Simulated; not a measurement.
Here is the system:

Na2S:
```
CELL_PARAMETERS angstrom
      0.00000     3.28401     3.28401
      3.28401     0.00000     3.28401
      3.28401     3.28401     0.00000
ATOMIC_POSITIONS crystal
  Na 0.25000 0.25000 0.25000
  Na 0.75000 0.75000 0.75000
  S  0.00000 0.00000 0.00000
```

This is the PBE-relaxed structure.

**Question.** All from the unnamed program at the PBE level (PAW), unless another level is named. Predict the Bader charges.

**Answer.** Na +0.81, S -1.62 e.

Space group Fm-3m (anti-fluorite). Symmetry was held in the PBE relaxation.

Potentials: the later of the program's two PAW sets.
